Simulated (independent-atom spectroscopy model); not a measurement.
Calculated for a thin film: kinematic factor at the mean atomic weight, Rutherford cross section in the laboratory frame with L'Ecuyer screening, area = atoms × cross section. Energy loss, isotope splitting and nuclear resonances are left out, resolution is ideal, and atoms about as light as the ion give no peak. Conditions: 2 MeV ⁴He ions, scattering angle 165°.

Question: Which composition gives this spectrum?

| energy (keV) | relative intensity |
| --- | --- |
| 1531 | 6.1 |
| 1744 | 100.0 |
| 1815 | 36.2 |

In this model the signal per atom, relative to the largest, is 0.168 for the peak at 1531, 0.553 for the peak at 1744, 1.00 for the peak at 1815.

A. Dy₈In₃Co
B. DyIn₅Co
C. Dy₂In₈Co
D. Dy₃In₄Co₂

Answer: B. Assignments: 1531 Co, 1744 In, 1815 Dy. Intensity over signal per atom gives Co 6.1/0.168 ≈ 36, In 100.0/0.553 ≈ 180, Dy 36.2/1.00 ≈ 36, in the ratio 1 : 5 : 1.
